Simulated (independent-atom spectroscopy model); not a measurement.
BaNiSn₃: X-ray fluorescence

Material: BaNiSn₃, density 7.115 g/cm³ (from a DFT-relaxed cell). Calculated with the Sherman equation for a thick sample under monochromatic light: primary fluorescence only, ideal detector. Only a fixed set of main lines is modelled (Kα, Kβ; from Sc Lℓ, Lη, Lα, Lβ1-4,6,15, Lγ1-3; from Gd Mα and Mβ, which are rough), and Siegbahn partners within 80 eV are merged at their weighted mean. Lines under 1 keV or 0.3 % are left out.

Conditions: 59.54 keV photons, incidence 45°, take-off 45° from the surface.

```
energy (keV)  assignment  relative intensity  depth (μm)
       3.443    Sn Lα1,2                0.35         2.0
      25.044      Sn Kα2                52.6          50
      25.271      Sn Kα1               100.0          50
      28.471    Sn Kβ1,3                34.4          62
      29.111      Sn Kβ2                 6.7          64
      31.817      Ba Kα2                16.5          30
      32.194      Ba Kα1                31.1          31
      36.353    Ba Kβ1,3                11.7          40
      37.257      Ba Kβ2                 2.6          42
```

The depth is the 1/e sampling depth of each line in this geometry.

No peak is listed for Ni: its lines are not excited, lie outside the range or fall under the cut.
